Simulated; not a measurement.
# ZnGa3: what symmetry allows forces and stress to be

```
Zn Ga
1.0
     4.33950   -0.02931    0.09941
    -0.02931    4.09525    0.02931
     0.09941    0.02931    4.33950
Zn Ga
1 3
Direct
  0.99194 0.00000 0.99194
  0.97333 0.47776 0.53788
  0.49685 0.00000 0.49685
  0.53788 0.52224 0.97333
```

Level of theory: DFT PBE, scalar-relativistic, plane waves, PAW.

Plane waves to 420 eV, a k mesh through Γ of 8×10×8 on the computed 4-atom cell and Gaussian smearing (0.10 eV); no spin polarisation.

This distorted cell has space group C2, with 2 operations.

Without a calculation: in which directions can each atom feel a force?

A force must be left unchanged by every operation that keeps its atom in place, so it lies in the space that those operations leave fixed. Atoms that the group maps onto each other feel forces of one size.
```csv
atom,site symmetry,operations at the site,equivalent to atom,allowed force (Cartesian)
Zn1,2,2,1,"along (0.71, 0.00, 0.71)"
Ga2,1,1,2,any direction
Ga3,2,2,3,"along (0.71, 0.00, 0.71)"
Ga4,1,1,2,any direction
```

That leaves 5 independent force components of 12, tied by 1 condition that the forces sum to zero, so 4 remain. A relaxation in this cell that keeps the symmetry moves the atoms in these directions alone.

And the stress tensor?

It must be invariant under the point group, which leaves 4 independent components: xx = zz. Further linear relations between components hold in this frame.

Do the computed values obey this?

Yes. Forces (eV/Å):
```
Zn1  0.268  0.000  0.268
Ga2  0.597  0.093 -0.590
Ga3 -0.275  0.000 -0.275
Ga4 -0.590 -0.093  0.597
```

Stress (GPa, compression positive, xx yy zz yz xz xy): -2.04 -1.37 -2.04 -0.26 -0.94 0.26. The program imposes the same operations on density, forces and stress, so this confirms the analysis and is no independent test of the calculation.

Run time: the PBE single point behind this (4 atoms in its input) took 56 s of wall time on one thread (processor not recorded). The program was a development build.
